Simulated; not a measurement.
**ThAuSi in the BaPtSb-type structure**

Computed with an electronic-structure code (plane waves, PAW, 420 eV cutoff): LDA, scalar-relativistic, no spin polarisation, Γ-centred 8×8×8 mesh, 0.05 eV Gaussian smearing; PAW files: the program's generated set soft_2.

```yaml
crystal:
  lattice:
    - [4.24601, 0.00000, 0.00000]
    - [-2.12300, 3.67715, 0.00000]
    - [0.00000, 0.00000, 4.07867]
  atoms:
    - { symbol: Th, position: [0.00000, 0.00000, 0.00000] }
    - { symbol: Au, position: [0.66667, 0.33333, 0.50000] }
    - { symbol: Si, position: [0.33333, 0.66667, 0.50000] }
```

The start was a prototype's sites filled with these elements; the Crystallography Open Database holds the compound in this structure.

Cell and atoms are those of this level's equilibrium.

The cell has space group P-6m2 (read at 0.01 Å). In it the stress is -0.05, -0.05, 0.01, 0.00, 0.00, 0.00 GPa and the largest force component 0.000 eV/Å. Each change below starts from this cell, without further relaxation. Stress is in GPa, positive in compression, in the order xx, yy, zz, yz, xz, xy; energies are counted from the cell above and are free energies with the smearing's entropy, which match forces and stress in a metal.

Question: One atom was moved along a Cartesian axis, and these forces appeared. Which atom, and about how far?
| atom | Fx (eV/Å) | Fy | Fz |
| --- | --- | --- | --- |
| Th1 | -1.117 | 0.068 | 0.000 |
| Au2 | 0.661 | 0.050 | 0.000 |
| Si3 | 0.456 | -0.118 | 0.000 |

Answer: Atom 1 (Th) is moved by 0.20 Å along x; the energy changes by 110.7 meV per cell.

Question: A single strain component, atoms carried along, gave the stress 0.01, -0.01, 0.06, 0.00, -1.55, 0.00. Which component, and about how large?

Answer: An engineering strain of 2 % in xz; the energy changes by 6.2 meV per cell.

Scalar-relativistic only: spin–orbit splittings of the heavy atoms' levels are missing. The cell is a metal with an odd number of electrons, and spin polarisation wasn't tried.

Cost: 3 timed runs behind this (LDA single point; inputs of 3 atoms) needed 11 to 22 s of wall time each, on 4 threads (processor not recorded). Launch command: `dft run input.yaml --threads 4 --pin off --max-ram 4096MiB --backend cpu --events-out ev --progress --plain --runs-dir out`. The program was a development build.
